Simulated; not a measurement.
Crystals of one structure type (zinc blende) and one family of elements, relaxed and computed with PBEsol in a plane-wave PAW code.

```json
[
 {"crystal": "InP", "K_Hill (GPa)": "66.9", "G_Hill (GPa)": "32.3"},
 {"crystal": "GaAs", "K_Hill (GPa)": "69.4", "G_Hill (GPa)": "43.3"},
 {"crystal": "BP", "K_Hill (GPa)": "170", "G_Hill (GPa)": "?"},
 {"crystal": "GaN", "K_Hill (GPa)": "188", "G_Hill (GPa)": "106"},
 {"crystal": "AlN", "K_Hill (GPa)": "201", "G_Hill (GPa)": "119"},
 {"crystal": "BN", "K_Hill (GPa)": "385", "G_Hill (GPa)": "388"}
]
```

**Question.** Fit a straight line to ln G against ln K and predict the withheld value.

**Answer.** Least squares on the 5 shown rows: ln G = 1.27 × ln K + (-1.804), with a scatter of 17 %. For BP this gives 112. The run itself gave 163, outside the scatter: the line misses something about this case.

All cells were relaxed under the symmetry of their starts (and spin orders); stability against distortions was not tested throughout. Spin–orbit coupling is left out wherever it is not named.

Potentials: the earlier of the program's two PAW sets. The files were generated under PBE; for other functionals the program regenerates the frozen cores, and for LDA and PBEsol the local potential too.
